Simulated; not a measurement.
Al3Pt2:
```cif
data_Al3Pt2
_chemical_formula_sum 'Al3 Pt2'
_space_group_name_H-M_alt 'P 1'
_space_group_IT_number 1
_cell_length_a 4.24293
_cell_length_b 4.24293
_cell_length_c 5.22991
_cell_angle_alpha 90.000
_cell_angle_beta 90.000
_cell_angle_gamma 120.000
loop_
_space_group_symop_operation_xyz
  'x, y, z'
loop_
_atom_site_label
_atom_site_type_symbol
_atom_site_fract_x
_atom_site_fract_y
_atom_site_fract_z
_atom_site_occupancy
Al1 Al 0.00000 0.00000 0.00000 1
Al2 Al 0.33333 0.66667 0.64700 1
Al3 Al 0.66667 0.33333 0.35300 1
Pt1 Pt 0.33333 0.66667 0.16676 1
Pt2 Pt 0.66667 0.33333 0.83324 1
```

This is the PBE-relaxed structure.

All from plane-wave PAW PBE, unless another level is named. Estimate the formation energy from the elements (no fitted shifts).

-0.99 eV/atom.

Give the density of states at the Fermi level.

0.18 states/eV per atom (mean over ±0.08 eV).

Space group P-3m1 (La2O3 or Ni2Al3 type). The workflow started from a Materials Project entry (that database holds measured and hypothetical structures alike); the Crystallography Open Database copy checked does not list it. Whether it is the stable phase at ambient conditions was not checked. The PBE relaxation kept the symmetry of its start; its stability against distortions is not shown here. No spin polarisation was allowed. The references are the lowest solids computed at this level, not always the standard phases. Spin–orbit coupling is left out wherever it is not named.

Potentials: the later of the program's two PAW sets.
